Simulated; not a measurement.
### Question
NbAs in space group I4_1md (No. 109; Nb on 4a, As on 4a) is relaxed with plane-wave PAW PBE. What lattice parameters of the conventional cell result?

### Answer
a = 3.473 Å, c = 11.750 Å.

### Question
Give the free coordinates with the occupied sites.

### Answer
In one choice of origin and axes:

```
atom  site  symmetry       x       y       z
----  ----  --------  ------  ------  ------
Nb      4a      2mm.  0.0000  0.0000  0.7494
As      4a      2mm.  0.0000  0.0000  0.1676
```

### Question
Is it a metal or does it have a gap at this level?

### Answer
No gap at this level.

The PBE relaxation kept the symmetry of its start. The run is not spin-polarised. A small band overlap can be real or an error of a semilocal functional. Spin–orbit coupling is left out wherever it is not named.

Potentials: the later of the program's two PAW sets.
